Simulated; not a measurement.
# Property card for GaPt

GaPt:
```yaml
crystal:
  lattice:
    - [4.91935, 0.00000, 0.00000]
    - [0.00000, 4.91935, 0.00000]
    - [0.00000, 0.00000, 4.91935]
  atoms:
    - { symbol: Ga, position: [0.09281, 0.09281, 0.09281] }
    - { symbol: Ga, position: [0.40719, 0.90719, 0.59281] }
    - { symbol: Ga, position: [0.59281, 0.40719, 0.90719] }
    - { symbol: Ga, position: [0.90719, 0.59281, 0.40719] }
    - { symbol: Pt, position: [0.39900, 0.39900, 0.39900] }
    - { symbol: Pt, position: [0.10100, 0.60100, 0.89900] }
    - { symbol: Pt, position: [0.89900, 0.10100, 0.60100] }
    - { symbol: Pt, position: [0.60100, 0.89900, 0.10100] }
```

Space group P2_13 (No. 198); conventional cell a = 4.9193 Å, b = 4.9193 Å, c = 4.9193 Å, α = 90.00°, β = 90.00°, γ = 90.00°.

Method: r²SCAN (plane waves, PAW). Structure relaxed to zero pressure with the same functional. Other levels are named where they apply.

### Cell and energy

* **Volume per atom**: 14.88 Å³
* **Density**: 14.77 g/cm³
* **Formation energy from the elements (no fitted shifts)**: -65 kJ/mol of atoms

### Electronic structure

* **Electronic character**: metallic (no gap)
* **Density of states at the Fermi level**: 0.19 states/eV per atom (mean over ±0.08 eV)
* **Gap with spin–orbit coupling**: none (metallic)

### Phonons

- Highest zone-centre frequency: 222 cm⁻¹
- Zone-centre stability: no imaginary mode at Γ

### Charges

Bader charges: Ga +0.82, Pt -0.82 e

The first step of the workflow began from a Materials Project structure, measured or hypothetical; the Crystallography Open Database copy checked does not list it. The structure is the ordered, chiral FeSi (B20) type. Its standing as an ambient phase is unchecked. The cell was relaxed with r²SCAN under the symmetry of its start. The run is not spin-polarised. As this level gives no gap, phonon frequencies hold no LO–TO term and depend on the k-mesh and smearing (Fermi–Dirac, 0.1 eV here). The references are the lowest solids computed at this level, not always the standard phases. Spin–orbit coupling is left out wherever it is not named.

Potentials: the earlier of the program's two PAW sets. The files were generated under PBE; for other functionals the program regenerates the frozen cores, and for LDA and PBEsol the local potential too.
